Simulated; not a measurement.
**TlCl with Te replacing Cl: gradients before and after relaxing the atoms**

Start: a supercell of TlCl (CsCl type, Pm-3m) built from a Materials Project structure (computed, not necessarily an observed phase), with all atoms left at the host's positions.

Space group Fm-3m (No. 225); a = 15.3499 Å.

```csv
site,Wyckoff,site symmetry,x,y,z
Tl1,32f,.3m,0.3750,0.8750,0.8750
Tl6,32f,.3m,0.6250,0.1250,0.3750
Te,4b,m-3m,0.5000,0.0000,0.0000
Cl18,24d,m.mm,0.5000,0.2500,0.2500
Cl21,8c,-43m,0.7500,0.2500,0.2500
Cl24,24e,4m.m,0.7500,0.5000,0.5000
Cl28,4a,m-3m,0.0000,0.5000,0.5000
```

One atom of each set is listed; the run and its k-mesh use a cell of 32 atoms with edges of 10.85, 10.85, 10.85 Å.

Method: Kohn–Sham DFT, PBE, plane waves and PAW, scalar-relativistic, 420 eV cutoff, Γ-centred 2×2×2 k-points, Fermi–Dirac smearing 0.01 eV, cell charge -1.

The largest force at the start is 0.22 eV/Å. Relaxing the ions at fixed cell moves them by 0.091 Å at most (atom 30, Cl) and 0.043 Å rms.

```tsv
site	moved (Å)	first shell before	first shell after	V_zz before (10²¹ V/m²)	η before
Tl1	0.003	7 Cl at 3.32 Å, 1 Te at 3.32 Å	1 Te at 3.32 Å, 7 Cl at 3.32–3.38 Å	-18.46	0.00
Tl6	0.033	8 Cl at 3.32 Å	8 Cl at 3.28–3.36 Å	-0.85	0.00
Te	0.000	8 Tl at 3.32 Å	8 Tl at 3.32 Å	0.00	–
Cl18	0.000	8 Tl at 3.32 Å	8 Tl at 3.31–3.32 Å	0.61	0.17
Cl24	0.091	8 Tl at 3.32 Å	8 Tl at 3.28–3.38 Å	-0.72	0.00
```

Task: How do the gradients change?

Result: 

```csv
site,V_zz after,η after,change of V_zz
Tl1,-18.61,0.00,-0.15
Tl6,-0.71,0.00,+0.14
Te,0.00,–,0.00
Cl18,-0.24,0.71,–
Cl24,-0.83,0.00,-0.11
```

The largest change of V_zz along a kept axis is on Tl1, from -18.46 to -18.61. The whole tensor moves most on Cl18, by 0.57 along its most changed direction. In per cent, |V_zz| changes by -17 to +1 on Tl, +15 on Cl (all sites that start above 0.5, bar those whose gradient vanishes or changes sign or whose main axis turns by over 40°). On Cl18 the largest principal value lies along another axis in the second run, so the two V_zz can't be compared directly. Other sites without a gradient aren't listed.

The defect repeats with the cell of 32 atoms, so it feels its images: sites between two images don't show the values beside a lone defect, and zeros or small values of η there can come from the images' arrangement. A uniform background compensates the cell's charge. Spin–orbit coupling is left out, which by the program's warning shifts gradients at and beside heavy atoms such as Tl by some per cent, and by up to a factor of two.
Before: The neighbours have not yet relaxed around the defect (largest force 0.22 eV/Å), so a real crystal will differ.
After: The relaxation keeps the site symmetry m-3m of the start, so the impurity can't leave its site; a start off the site could end lower.

Of two timed runs behind this (inputs of 32 atoms), the shorter took 61 s of wall time and the longer 1.9 min, on one thread of Arm Neoverse V1. Launch command: `dft run input.yaml --threads 1 --pin off --max-ram 3072MiB --backend cpu --events-out ev --progress --plain --runs-dir out`. The machines were shared with other jobs. The program was a development build.
